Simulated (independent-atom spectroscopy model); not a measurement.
Simulated ion backscattering from a thin film (Rutherford cross sections with L'Ecuyer screening, mean atomic weights, no energy loss or resonances); ideal resolution, and atoms about as light as the ion give no peak. Conditions: 2.3 MeV ⁴He ions, scattering angle 170°.

Q: Which composition gives this spectrum?

```
energy (keV)  relative intensity
         834                0.83
        1885                22.4
        1997                 4.2
        2132               100.0
```

In this model the signal per atom, relative to the largest, is 0.00831 for the peak at 834, 0.179 for the peak at 1885, 0.337 for the peak at 1997, 1.00 for the peak at 2132.

A. Cd₂Bi₁₀Br₁₀O₇
B. CdBi₈Br₁₀O₈
C. CdBiBrO₂
D. Cd₂Bi₁₀Br₁₁O₇

A: B. Assignments: 834 O, 1885 Br, 1997 Cd, 2132 Bi. Intensity over signal per atom gives O 0.83/0.00831 ≈ 100, Br 22.4/0.179 ≈ 120, Cd 4.2/0.337 ≈ 12, Bi 100.0/1.00 ≈ 100, in the ratio 8 : 10 : 1 : 8.
